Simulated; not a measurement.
Unnamed-code input:

Unnamed-code input:
```yaml
crystal:
  lattice:
    - [-1.6888456428, 1.6888456428, 2.2405795965]
    - [1.6888456428, -1.6888456428, 2.2405795965]
    - [1.6888456428, 1.6888456428, -2.2405795965]
  atoms:
    - { symbol: In, position: [0.0, 0.0, 0.0] }
kpoints:
  mp_grid: { grid: [17, 17, 17] }
basis: { xc_grid: 2 }
hamiltonian:
  xc: pbesol
  pseudopotentials: { paw: { folder: ./paw }, kind: paw }
scf:
  occupations: { method: gaussian, width: 0.1 }
relax:
  f_tol: 0.01
  max_steps: 60
  cell: { stress_tol: 0.008 }
output: { eigenvalues: true }
```

Output (shortened):

```
Relaxation: its limit of steps is 60 (relax.max_steps)
Pseudopotentials: kind: paw
Pseudopotential: In, paw, valence charge 13
Functional definition: PBEsol
Crystal: 1 atoms, lattice volume = 25.562 Å³
Basis set: ecut = 420 eV, 515 PW (Γ), exchange–correlation on 48×48×48 points (8 copies of the dense FFT grid, shifted against one another)
Bands: 11, of which v1, the nominal top of the filled ones, is band 7 counted from 1 (6 counted from 0)
Symmetry: 16 space group operations
Space group: I4/mmm (ITA 139), of the structure as read, at distance tolerance 2.9e-5 Å
k-points: 405 of 4913
PAW frozen core: In, regenerated for the run's functional, and the local potential with it
Initial density: superposition of atomic densities (chi_scale 0.1, normalization cell)
Initial wavefunctions: pseudopotential atomic-orbital guess
Eigensolver: davidson
Functional: x = pbesol(κ = 0.804, μ = 0.12345679012345678), c = pbesol(β = 0.046)
SCF iter   1: F=—  HF=-5525.511080 eV  |F-HF|=—  |Δ(HF+E_count)|=         —  Δρ=1.60e-2  dr2=9.07e-2  ethr=3.10e-3  ⟨swp⟩=5.5  Hψ=28242  notcnv=0
all-band conjugate gradients solve this SCF's bands
preconditioner: auto → none
SCF iter   2: F=—  HF=-5525.479342 eV  |F-HF|=—  |Δ(HF+E_count)|=   3.17e-2  Δρ=9.64e-3  dr2=2.80e-2  ethr=6.98e-4  ⟨swp⟩=2.1  Hψ=9495  notcnv=0  defer=186
SCF iter   3: F=—  HF=-5525.472570 eV  |F-HF|=—  |Δ(HF+E_count)|=   6.77e-3  Δρ=1.78e-3  dr2=6.35e-4  ethr=2.15e-4  ⟨swp⟩=2.8  Hψ=8401  notcnv=0  defer=186
SCF iter   4: F=—  HF=-5525.472487 eV  |F-HF|=—  |Δ(HF+E_count)|=   8.26e-5  Δρ=9.64e-5  dr2=1.21e-6  ethr=4.89e-6  ⟨swp⟩=2.0  Hψ=8006  notcnv=0  defer=185
SCF iter   5: F=—  HF=-5525.472488 eV  |F-HF|=—  |Δ(HF+E_count)|=   7.63e-7  Δρ=2.06e-5  dr2=7.25e-8  ethr=7.69e-10  ⟨swp⟩=8.2  Hψ=23765  notcnv=0
SCF iter   6: F=-5525.472488 eV  HF=-5525.472488 eV  |F-HF|=4.80e-10  |Δ(HF+E_count)|=   3.33e-8  Δρ=1.47e-6  dr2=6.06e-10  ethr=5.58e-10  ⟨swp⟩=2.9  Hψ=16143  notcnv=0
SCF 1 converged in 6 iterations: F = -5525.472488 eV  dr2 = 6.06e-10
relax step   1: F+E_penalty+E_count = -5525.47248791 eV  Δ(F+E_penalty+E_count) = +0.000e0 eV  max|allowed force component| = 0.000e0 eV/Å  Δτ_max = 0.0000 Å  P =  0.000 GPa  Ω = 25.562 Å³  (6 SCF iters, dr2 threshold 1.00e-7 eV, accepted)
density extrapolation: transplant  |δρ|_rms = 1.282e-2 e/Å³  SAD shift = 1.595e-3 e/Å³
Crystal: 1 atoms, lattice volume = 25.563 Å³
Initial density: handed on by an earlier stage of this run
Initial wavefunctions: those handed on with the density
iter 1 solved again at ethr=1.30e-8 eV; its pass at ethr=3.10e-3 eV (dr2=1.69e-6 eV) is discarded
SCF iter   1: F=—  HF=-5525.472517 eV  |F-HF|=—  |Δ(HF+E_count)|=         —  Δρ=3.00e-5  dr2=1.14e-7  ethr=1.30e-8  ⟨swp⟩=3.8  Hψ=39097  notcnv=0
preconditioner: auto → none
SCF iter   2: F=-5525.472516 eV  HF=-5525.472516 eV  |F-HF|=1.00e-8  |Δ(HF+E_count)|=   9.17e-7  Δρ=1.53e-5  dr2=2.93e-8  ethr=2.53e-10  ⟨swp⟩=4.0  Hψ=19552  notcnv=0
SCF 2 converged in 2 iterations: F = -5525.472516 eV  dr2 = 2.93e-8
relax step   2: F+E_penalty+E_count = -5525.47251636 eV  Δ(F+E_penalty+E_count) = -2.846e-5 eV  max|allowed force component| = 0.000e0 eV/Å  Δτ_max = 0.0000 Å  P = -0.001 GPa  Ω = 25.563 Å³  energy of the carried Pulay correction = -8.194e-8 eV  (2 SCF iters, dr2 threshold 3.29e-8 eV, accepted)
density extrapolation: transplant  |δρ|_rms = 1.282e-2 e/Å³  SAD shift = 1.163e-3 e/Å³
Crystal: 1 atoms, lattice volume = 25.561 Å³
iter 1 solved again at ethr=7.70e-9 eV; its pass at ethr=3.10e-3 eV (dr2=1.00e-6 eV) is discarded
SCF iter   1: F=—  HF=-5525.472524 eV  |F-HF|=—  |Δ(HF+E_count)|=         —  Δρ=3.72e-5  dr2=1.77e-7  ethr=7.70e-9  ⟨swp⟩=3.7  Hψ=38819  notcnv=0
preconditioner: auto → none
SCF iter   2: F=—  HF=-5525.472523 eV  |F-HF|=—  |Δ(HF+E_count)|=   8.98e-7  Δρ=1.89e-5  dr2=4.57e-8  ethr=1.36e-9  ⟨swp⟩=1.0  Hψ=4455  notcnv=0
SCF iter   3: F=-5525.472523 eV  HF=-5525.472523 eV  |F-HF|=4.55e-12  |Δ(HF+E_count)|=   1.65e-8  Δρ=2.92e-7  dr2=1.36e-11  ethr=4.27e-11  ⟨swp⟩=3.4  Hψ=15335  notcnv=0
SCF 3 converged in 3 iterations: F = -5525.472523 eV  dr2 = 1.36e-11
relax step   3: F+E_penalty+E_count = -5525.47252295 eV  Δ(F+E_penalty+E_count) = -6.585e-6 eV  max|allowed force component| = 0.000e0 eV/Å  Δτ_max = 0.0000 Å  P = +0.003 GPa  Ω = 25.561 Å³  energy of the carried Pulay correction = +2.183e-7 eV  (3 SCF iters, dr2 threshold 5.55e-9 eV, accepted)
Crystal: 1 atoms, lattice volume = 25.561 Å³
Initial wavefunctions: pseudopotential atomic-orbital guess (no wavefunctions were taken with the density)
iter 1 solved again at ethr=5.24e-8 eV; its pass at ethr=3.10e-3 eV (dr2=6.81e-6 eV) is discarded
SCF iter   1: F=—  HF=-5525.472525 eV  |F-HF|=—  |Δ(HF+E_count)|=         —  Δρ=2.42e-6  dr2=2.80e-10  ethr=5.24e-8  ⟨swp⟩=3.6  Hψ=42597  notcnv=0
preconditioner: auto → none
SCF iter   2: F=—  HF=-5525.472523 eV  |F-HF|=—  |Δ(HF+E_count)|=   2.30e-6  Δρ=1.19e-6  dr2=6.27e-11  ethr=2.16e-12  ⟨swp⟩=2.2  Hψ=7232  notcnv=0
SCF iter   3: F=—  HF=-5525.472523 eV  |F-HF|=—  |Δ(HF+E_count)|=  8.91e-11  Δρ=1.12e-7  dr2=1.73e-12  ethr=4.83e-13 (applied; sched 1.00e-12)  ⟨swp⟩=2.3  Hψ=6510  notcnv=0
SCF iter   4: F=-5525.472523 eV  HF=-5525.472523 eV  |F-HF|=2.73e-12  |Δ(HF+E_count)|=    0.00e0  Δρ=2.97e-8  dr2=5.64e-14  ethr=1.00e-12  ⟨swp⟩=5.6  Hψ=17932  notcnv=0
SCF 4 converged in 4 iterations: F = -5525.472523 eV  dr2 = 5.64e-14
relax step   4: F+E_penalty+E_count = -5525.47252281 eV  Δ(F+E_penalty+E_count) = +1.395e-7 eV  max|allowed force component| = 0.000e0 eV/Å  Δτ_max = 0.0000 Å  P = +0.003 GPa  Ω = 25.561 Å³  stress off target by 3.86e-3 GPa  SCF on the basis re-selected at this cell (its energy is not comparable with the rows above)  (4 SCF iters)
basis re-selected at this cell: Δ(F+E_penalty+E_count) = +1.395e-7 eV, ΔP =  0.000 GPa vs the last step
SCF converged after 4 iterations
Stability not checked (too_few_readings)
Free energy (F): -5525.472523 eV
Harris-Foulkes:  -5525.472523 eV  (|F-HF|=2.73e-12)
Internal energy: -5525.470853 eV  (E = F + TS)
E sigma→0 (E₀):  -5525.471688 eV
Entropy (-TS):   -0.001670 eV (-1.670 meV/atom)
Fermi energy:    10.508159 eV
--- Per-component energies (eV) ---
  E_band       = -19.832663
  E_kinetic    = 217.115402
  E_local      = -998.566731  (includes V_loc(G=0)·N_el)
  E_nonlocal   = 328.018236
  E_hartree    = 398.559315
  E_xc         = -142.755160
  E_vxc        = -90.791651  (∫ρ·V_xc dr)
  E_paw        = -4135.082611  (= ΣΔE_a)
  E_vpaw       = -272.726683  (= ΣTr[D̂ρ^β])
  E_aug_tail   = 0.000135  (compensation charges beyond the density's cutoff)
  E_ewald      = -1192.995343
  E_core_change = 0.235903  (= ΣΔE_core)
  E_smearing   = -0.001670  (= −TS)
  E_closure    = 0.000000  (closes the sum)
  Σ components = -5525.472523   (vs F -5525.472523, Δ=0.00e0)
  [band-id]    e_kinetic+e_local+e_nonlocal+2·e_hartree+e_vxc+e_vpaw+e_augmentation_tail = -19.832662   (vs E_band -19.832663, Δ=4.69e-7)
--- Forces (eV/Å), atoms counted from 1 ---
  atom   1  In     0.00000000     0.00000000     0.00000000
  max |Σ_I F_I| component: 0.0 eV/Å
--- Stress (GPa, compression-positive) ---
        0.002216       0.000000       0.000000
        0.000000       0.002216       0.000000
        0.000000       0.000000       0.003857
  P = ⅓ Tr σ = 0.0028 GPa (0.028 kbar)
  The stress holds the Pulay correction. Without it, at fixed plane waves, as pw.x and ABINIT print it: P = -0.0188 GPa
  The stress includes an estimate of the error left by incomplete SCF convergence (largest component  0.0000 GPa; it does not cover the PAW one-centre terms).
--- Band table (eV; the first three rows and the last of 405) ---
  k-point 0: bands = ["-4.1083", "-4.1083", "-4.0262", "-3.9397", "-3.8579", "0.7701", "21.1717", "21.3300", "21.3300", "22.0922", "24.6764"]
  k-point 1: bands = ["-4.1157", "-4.0943", "-4.0167", "-3.9433", "-3.8575", "0.8689", "20.5641", "20.7189", "20.9827", "21.6954", "25.2438"]
  k-point 2: bands = ["-4.1367", "-4.0539", "-3.9891", "-3.9586", "-3.8525", "1.1669", "19.4028", "19.5680", "20.1357", "20.9674", "23.1993"]
  k-point 404: bands = ["-4.2907", "-4.2197", "-3.7480", "-3.6892", "-3.6837", "8.7047", "9.1687", "13.4533", "14.0740", "17.5132", "18.2289"]
  band table: 11 of 11 bands, residual norms ≤ 1.0e-3 eV
--- Relaxed structure (3 steps of the walk, 3 accepted, 1 SCFs on fresh bases) ---
  F+E_penalty+E_count = -5525.47252281 eV   max|allowed force component| = 0.000e0 eV/Å   (the final SCF, on the basis selected at the relaxed cell)
to start a new deck from the relaxed geometry:
  cell:  # Å, volume = 25.5611 Å³
    - [-1.686692441540233, 1.686692441540233, 2.2461984443252976]
    - [1.686692441540233, -1.686692441540233, 2.2461984443252976]
    - [1.686692441540233, 1.686692441540233, -2.2461984443252976]
  atoms:
    - { symbol: In, position: [0.0, 0.0, 0.0] }
```

Cost: very roughly 40 core-seconds on shared cores.

Its axis ratio c/a = 1.33 departs by over 6 % from that of the usual cell of this phase: another minimum, or an error of the functional. The cell was relaxed with PBEsol under the symmetry of its start; whether a distortion lowers the energy is not shown. Scalar-relativistic: spin–orbit coupling is off unless named, which matters more the heavier the elements.

Potentials: the earlier of the program's two PAW sets. The files were generated under PBE; for other functionals the program regenerates the frozen cores, and for LDA and PBEsol the local potential too.

The unnamed code is a plane-wave DFT program.
